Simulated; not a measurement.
Data:

NaI:
```yaml
crystal:
  lattice:
    - [0.00000, 3.20159, 3.20159]
    - [3.20159, 0.00000, 3.20159]
    - [3.20159, 3.20159, 0.00000]
  atoms:
    - { symbol: Na, position: [0.00000, 0.00000, 0.00000] }
    - { symbol: I, position: [0.50000, 0.50000, 0.50000] }
```

This is the PBEsol-relaxed structure.

Question: All from PBEsol in a plane-wave PAW code, unless another level is named. Predict the electronic dielectric constant ε∞ (DFPT).

Answer: 3.48.

Question: Next, the Born charges (a third of the trace)?

Answer: Na +1.18, I -1.18 e.

Space group Fm-3m (rock salt). Symmetry was held in the PBEsol relaxation. Spin–orbit coupling is left out wherever it is not named.

Potentials: the later of the program's two PAW sets.
